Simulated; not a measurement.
This input for BaPtSb-type PaRhSi was spoiled on purpose:

```yaml
crystal:
  lattice:
    - [4.272829628623, 1.077350016636e-10, 0.0]
    - [-2.136414814405, 3.700379004376, 0.0]
    - [0.0, 0.0, 3.3981965607]
  atoms:
    - { symbol: Pa, position: [0.0, 0.0, 0.0], spin: 2.0 }
    - { symbol: Rh, position: [0.6666666666667, 0.3333333333333, 0.5] }
    - { symbol: Si, position: [0.3333333333333, 0.6666666666667, 0.5] }
basis:
  ecutwfc: 420
  ecutrho_ratio: 4
kpoints:
  mp_grid: { grid: [1, 1, 1] }
hamiltonian:
  xc: pbesol
scf:
  occupations: { method: gaussian, width: 0.05 }
  max_iter: 60
output:
  forces: true
  stress: true
magnetization:
  spin_polarized: true
```

Launched as:
```sh
dft run input.yaml --threads 4 --pin off --max-ram 4096MiB --backend cpu --events-out ev --progress --plain --runs-dir out
```

What the program printed:

```
Warning: crystal.symmetry: left for the order of Pa's open 5f shell — unitary ops 12 → 1 (the run's iterations solve that shell at the Γ point alone, where a group saves them nothing, and its lowest order is sought among those that keep no operation: nothing is wrong with the run, but its result does not have the whole symmetry of the cell. A relaxation that reads its state is made as that stands;
```

SCF trace (energy estimate counted from the last row):
| iteration | ΔE (eV) | density residual (eV) | M (μB) |
| --- | --- | --- | --- |
| 1 | -5.555 | 3.16e1 | 0.000 |
| 2 | -0.600 | 2.86e0 | 0.000 |
| 3 | -0.065 | 5.50e-1 | 0.000 |
| 4 | -2.3e-03 | 3.30e-2 | 0.000 |
| 5 | 2.5e-04 | 5.95e-3 | 0.000 |
| 6 | -5.0e-06 | 1.60e-4 | 0.000 |
| 7 | 2.8e-05 | 1.36e-5 | 0.000 |
| 8 | 5.0e-06 | 3.23e-6 | 0.000 |
| 9 | 0.000 | 2.59e-7 | 0.000 |
| 10 | 0.000 | 5.53e-9 | 0.000 |
| 11 | 0.000 | 6.42e-9 | 0.000 |
| 12 | 0.000 | 3.27e-10 | 0.000 |

```
SCF 1 converged in 12 iterations: F = -20429.573555 eV  dr2 = 3.27e-10
iteration 12: the least curvature of the free energy that was read at this close is 0.286 (0.388 in the run's own bands): not negative
SCF converged after 12 iterations
Magnetization: 0.0000 μB (17.0000 up, 17.0000 down)
Absolute magnetization: 0.0000 μB (∫|ρ↑−ρ↓|, with the PAW one-centre terms)
Per-site moments (μB) at R_I (Å): [(0.00000, 1.23562), (0.00000, 1.01760), (0.00000, 1.01760)]
Free energy (F): -20429.573555 eV
E sigma→0 (E₀):  -20429.573555 eV
Fermi energy:    17.522497 eV
--- Forces (eV/Å), atoms counted from 1 ---
  atom   1  Pa     0.00000254     0.00000190     0.00000018
  atom   2  Rh     0.00002336     0.00001835     0.00000034
  atom   3  Si    -0.00000028    -0.00000022    -0.00000012
--- Stress (GPa, compression-positive) ---
       -6.256227      -0.000006       0.000000
       -0.000006      -6.256217       0.000000
        0.000000       0.000000     -33.031173
  P = ⅓ Tr σ = -15.1812 GPa (-151.812 kbar)
```

Question: What is wrong with it?

Answer: One k-point for a small cell. Against the sound input: kpoints.mp_grid.grid: [8, 8, 10] → [1, 1, 1] (the cap on iterations is only a precaution).

The run converged all the same; its pressure of -15 GPa shows the fault against the sound run's. Its energy lies 92 meV/atom from the sound one. It took of the order of 10 core-seconds on a shared host. The run before the change (PBEsol, 420 eV, 8×8×10 mesh) gave:

```tsv
run	P (GPa)	gap on the mesh (eV)	cell moment (μB)	largest force component (eV/Å)
sound	0.0	metal	0.00	0.000
spoiled	-15.2	0.97	0.00	0.000
```

The two runs also differ in their start: the sound one had the moments 0.05, 0.00, 0.00 μB typed, and went on from the state of an earlier run.

The structure was built from a prototype; whether the compound forms in it isn't claimed.

Of that run: The starting moments died out; a magnetic state reached from other starts isn't excluded.
